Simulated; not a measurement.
Two runs on TiRe

The cell is the one relaxed in the Materials Project (mp-2179), not relaxed further here; entries there can be hypothetical. The listed cell was then made from it by scaling, straining or moving an atom.

First run: DFT, r2SCAN, all-electron PAW with datasets made for the crystal, scalar-relativistic.

Command: `dft run input.yaml --threads 1 --pin off --max-ram 2048MiB --backend cpu --events-out ev --progress --plain --runs-dir out` The run took about 14 s on 1 thread of a shared machine.

```yaml
crystal:
  lattice:
    - [3.0660746278, 0.0, 0.0]
    - [0.0, 3.0660746278, 0.0]
    - [0.0, 0.0, 3.0660746278]
  atoms:
    - { symbol: Ti, position: [0.5, 0.5, 0.5] }
    - { symbol: Re, position: [0.0, 0.0, 0.0] }
kpoints:
  mp_grid: { grid: [12, 12, 12] }
scf:
  occupations: { method: fermi_dirac, width: 0.05 }
hamiltonian:
  xc: r2scan
  pseudopotentials: { kind: all_electron, datasets: crystal }
output:
  forces: true
  stress: true
  eigenvalues: true
  efg: { contact_densities: true }
```

Result: converged; pressure 9.07 GPa; 14 SCF iterations.

Spin polarisation is left out, and whether a magnetic state lies lower isn't shown here.

No spin–orbit coupling, which matters for the heavy atoms here.

The input is then changed:

```diff
@@ -14,4 +14,5 @@
   xc: r2scan
   pseudopotentials: { kind: all_electron, datasets: crystal }
+  hubbard: { sites: [{ species: Re, l: d, u_eff: 8.0 }], double_counting: fll }
 output:
   forces: true
```

(1) Predict the outcome of the changed run.

Results:

(1) It was refused before any iteration. The program says:
```
Error: 2 input errors — fix all and re-run
  2. hamiltonian.pseudopotentials.datasets: crystal with hamiltonian.hubbard without hamiltonian.hubbard.projectors: augmentation-sphere — beside datasets made for the crystal a Hubbard term projects on shells inside the augmentation spheres: set hamiltonian.hubbard.projectors: augmentation-sphere, with a U that was fitted under it, at the same cutoff radius
```
